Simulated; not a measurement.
Crystals of one structure type (wurtzite) and one family of elements, relaxed and computed with LDA (plane waves, PAW).

| crystal | V (Å³/atom) | highest Γ mode, no LO–TO term (cm⁻¹) |
|---|---|---|
| BN | 5.76 | 1135 |
| GaN | 11.05 | 698 |
| BP | 11.32 | ? |
| BAs | 13.23 | 714 |
| AlP | 20.05 | 439 |
| GaAs | 21.97 | 270 |
| InP | 24.71 | 334 |

Problem. Fit a straight line to ln ω against ln V and predict the withheld value.

Solution. Least squares on the 6 shown rows: ln ω = -0.93 × ln V + (8.759), with a scatter of 16 %. For BP this gives 667. The run itself gave 817, above the line by more than the scatter.

Not the usual ambient phase: BN, wurtzite; BP, wurtzite; BAs, wurtzite; AlP, wurtzite; GaAs, wurtzite; InP, wurtzite. All cells were relaxed under the symmetry of their starts (and spin orders); stability against distortions was not tested throughout. Spin–orbit coupling is left out wherever it is not named.

Potentials: the later of the program's two PAW sets.
